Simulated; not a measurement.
Ti$_{3}$AlB:
```
Ti3AlB
1.0
    4.25681     0.00000     0.00000
    0.00000     4.25681     0.00000
    0.00000     0.00000     4.25681
Al Ti B
1 3 1
Direct
  0.00000   0.00000   0.00000
  0.00000   0.50000   0.50000
  0.50000   0.00000   0.50000
  0.50000   0.50000   0.00000
  0.50000   0.50000   0.50000
```

Relaxed with r²SCAN.

Problem. Which orbitals make up the states near the Fermi level in r²SCAN (plane waves, PAW)?

Solution. Within 0.5 eV of the Fermi level: Ti 3d 92 %. Projections are on Löwdin-orthogonalised atomic valence shells; empty p or d shells of many metals are not among them.

Problem. Tabulate the density of states.

Solution. States/eV per cell of 5 atoms, in 0.25 eV bins, energy from the Fermi level.

```csv
E (eV),total,Ti 3d,B 2p,Al 3p
-7.85,1.06,0.17,0.02,0.07
-7.60,0.98,0.16,0.02,0.06
-7.35,0.90,0.14,0.02,0.05
-7.10,0.82,0.13,0.02,0.03
-6.85,0.69,0.11,0.02,0.02
-6.60,0.39,0.06,0.01,0.01
-6.35,0.24,0.03,0.01,0.00
-6.10,1.19,0.24,0.10,0.01
-5.85,2.38,0.53,0.17,0.04
-5.60,1.99,0.37,0.15,0.07
-5.35,1.51,0.30,0.11,0.08
-5.10,1.11,0.33,0.04,0.06
-4.85,0.05,0.03,0.00,0.00
-4.60,0.00,0.00,0.00,0.00
-4.35,0.53,0.17,0.19,0.08
-4.10,1.92,0.66,0.65,0.24
-3.85,1.97,0.67,0.62,0.27
-3.60,2.26,0.77,0.66,0.37
-3.35,3.25,1.18,0.72,0.72
-3.10,1.94,0.74,0.53,0.31
-2.85,1.81,0.77,0.51,0.24
-2.60,1.90,0.87,0.54,0.22
-2.35,2.22,1.09,0.66,0.23
-2.10,2.61,1.30,0.78,0.28
-1.85,6.25,3.27,1.39,1.12
-1.60,7.98,3.82,1.21,2.50
-1.35,9.40,5.96,0.60,2.50
-1.10,3.68,2.44,0.48,0.64
-0.85,1.21,0.76,0.27,0.12
-0.60,2.13,1.81,0.18,0.04
-0.35,2.43,2.19,0.10,0.02
-0.10,2.80,2.58,0.07,0.01
0.15,2.88,2.68,0.05,0.01
0.40,3.22,3.03,0.03,0.03
0.65,3.05,2.84,0.04,0.03
0.90,8.39,7.56,0.19,0.12
1.15,6.58,5.70,0.19,0.18
1.40,3.84,3.33,0.09,0.10
1.65,6.13,5.62,0.14,0.11
1.90,8.73,8.20,0.09,0.07
2.15,9.99,9.41,0.05,0.11
2.40,1.94,1.88,0.00,0.01
2.65,1.43,1.40,0.00,0.01
2.90,1.89,1.84,0.01,0.02
3.15,3.37,3.27,0.02,0.04
```

Space group Pm-3m (anti-perovskite). The start of the workflow was typed in or built on a structure type; neither database checked (COD, Materials Project) lists it. Whether it is the stable phase at ambient conditions was not checked. The r²SCAN relaxation kept the symmetry of its start; its stability against distortions is not shown here. The run is not spin-polarised.

Potentials: the earlier of the program's two PAW sets. The files were generated under PBE; for other functionals the program regenerates the frozen cores, and for LDA and PBEsol the local potential too.
